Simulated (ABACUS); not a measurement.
Consider a self-consistent single point of BP (F-43m, 8 atoms in the cell; from Materials Project mp-1479, changed as shown).

```yaml
crystal:
  lattice:
    - [4.44150, 0.00000, 0.00000]
    - [0.00000, 4.44150, 0.00000]
    - [0.00000, 0.00000, 4.44150]
  atoms:
    - { symbol: B, position: [0.00000, 0.00000, 0.00000] }
    - { symbol: B, position: [0.00000, 0.50000, 0.50000] }
    - { symbol: B, position: [0.50000, 0.00000, 0.50000] }
    - { symbol: B, position: [0.50000, 0.50000, 0.00000] }
    - { symbol: P, position: [0.25000, 0.25000, 0.75000] }
    - { symbol: P, position: [0.25000, 0.75000, 0.25000] }
    - { symbol: P, position: [0.75000, 0.25000, 0.25000] }
    - { symbol: P, position: [0.75000, 0.75000, 0.75000] }
```

All values come from this method and carry its errors: PBE, numerical atomic orbitals DZP (confined pseudo-atomic orbitals with Gaussian additions; energy shift 0.01 Ry), PseudoDojo 0.5 standard norm-conserving PBE (tails mended) pseudopotentials run with ABACUS.

ABACUS settings:

```
key                                                                   value
---------------  ----------------------------------------------------------
basis                   DZP numerical atomic orbitals, energy shift 0.01 Ry
KPT                                                       Gamma 8 8 8 0 0 0
basis_type                                                             lcao
ecutwfc                                                              100 Ry
smearing_method                                                       fixed
potentials       PseudoDojo 0.5 standard norm-conserving PBE (tails mended)
symmetry                                                                  1
symmetry_prec                                                         1e-05
ks_solver                                                           genelpa
scf_nmax                                                                100
scf_thr                                                             1.0e-07
mixing_type                                                         broyden
mixing_beta                                                             0.4
```

**Question.** Estimate, at this level of theory: gap on the k-point mesh and pressure.

**Answer.** The run gave:

| Item | Value |
|---|---|
| Gap on the k-point mesh | 1.14 eV |
| Pressure | 16.56 GPa |

The gap is read on the k-point mesh of the run and can differ from the gap over the whole zone at this level.

For comparison: a first run was changed to give this one (lattice scaled by 0.98), and from it to this one the free energy rises by 43.4 meV/atom, the pressure goes from 4.31 to 16.56 GPa and the gap on the mesh goes from 1.232 to 1.145 eV.

The atom-centred basis is finite, which shifts total energies, pressures and gaps against plane waves. The structure comes from a collection of computed structures, made at another level of theory; the collection holds predicted forms beside known ones.

Cost on one core: about 21 core-seconds (a rough figure).

The atomic orbitals were generated for these runs; they are not ABACUS's published sets and were checked against plane waves on a few crystals only.

“Tails mended”: in these copies of the files the far tail of each local potential was reset to the Coulomb form.
